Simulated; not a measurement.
ScPdN2:
```
CELL_PARAMETERS angstrom
      1.62870     0.94033     5.94326
     -1.62870     0.94033     5.94326
      0.00000    -1.88066     5.94326
ATOMIC_POSITIONS crystal
  Sc 0.50000 0.50000 0.50000
  Pd 0.00000 0.00000 0.00000
  N  0.89403 0.89403 0.89403
  N  0.10597 0.10597 0.10597
```

Relaxed with r²SCAN. Special points in fractions of this cell's reciprocal vectors: Γ (0.000, 0.000, 0.000); T (0.500, 0.500, 0.500); H2 (0.817, 0.183, 0.500); H0 (0.500, -0.183, 0.183); L (0.500, 0.000, 0.000); S0 (0.342, -0.342, 0.000); S2 (0.658, 0.000, 0.342); F (0.500, 0.000, 0.500).

Task: List the band energies nearest the Fermi level at these points for the unnamed program at the r²SCAN level (PAW).

Result: In eV from the Fermi level; about four levels below and three above (degenerate sets whole), none deeper than 8.9 eV; points with the same levels are listed once.

```csv
k,below,above
Γ,-0.96 -0.96 -0.24 -0.24,4.44 4.44 4.47
T,-2.72 -2.72 -2.60 -2.60,1.21 1.21 4.39 4.39
H2,-2.28 -1.95 -1.90 -0.59,0.12 1.06 4.41
L,-2.16 -2.09 -1.65 -0.04,0.47 1.20 3.13
S0,-2.22 -2.18 -1.65 -0.67,0.16 1.07 4.39
F,-1.41 -1.20 -1.18 -0.42,0.80 4.27 4.41
```

Space group R-3m. The start of the workflow was typed in or built on a structure type; neither database checked (COD, Materials Project) lists it. Whether it is the stable phase at ambient conditions was not checked. Symmetry was held in the r²SCAN relaxation; whether a distortion lowers the energy is not shown. The run is not spin-polarised. With an odd number of electrons in the cell and no spin polarisation, the count alone makes it a metal. Spin–orbit coupling is left out wherever it is not named.

Potentials: the earlier of the program's two PAW sets. The files were generated under PBE; for other functionals the program regenerates the frozen cores, and for LDA and PBEsol the local potential too.
